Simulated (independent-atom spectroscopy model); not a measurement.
X-ray reflectivity of B₄C / TiSi₂ / GaAs

Simulated: specular X-ray reflectivity by Parratt recursion with Névot-Croce roughness and Henke factors; no beam divergence or background; θ is the grazing angle of incidence, not 2θ. Photon energy 8047.8 eV; layers from the top.

```
layer  density (g/cm³)  thickness (nm)  roughness of its top (nm)
  B₄C             2.16            2.39                       0.33
TiSi₂             3.75             2.9                       0.68
 GaAs             5.32       substrate                       0.15
```

(θ (°), log₁₀ R): (0.100, -0.01), (0.150, -0.01), (0.200, -0.02), (0.250, -0.04), (0.300, -0.12), (0.350, -1.12), (0.400, -1.73), (0.450, -2.24), (0.500, -2.71), (0.550, -3.14), (0.600, -3.45), (0.650, -3.57), (0.700, -3.60), (0.750, -3.63), (0.800, -3.68), (0.850, -3.76), (0.900, -3.88), (0.950, -4.04), (1.000, -4.25), (1.050, -4.52), (1.100, -4.89), (1.150, -5.41), (1.200, -5.72), (1.250, -5.32), (1.300, -4.98), (1.350, -4.76), (1.400, -4.63), (1.450, -4.54), (1.500, -4.50), (1.550, -4.49), (1.600, -4.51), (1.650, -4.55), (1.700, -4.62), (1.750, -4.71), (1.800, -4.83), (1.850, -4.97), (1.900, -5.15), (1.950, -5.38), (2.000, -5.65), (2.050, -5.98)

The reflectivity stays below one half from 0.35° on. Away from its ends the grid shows 1 minimum deeper than 0.02 in log₁₀ R, and log₁₀ R is -6.0 at 2.05°.
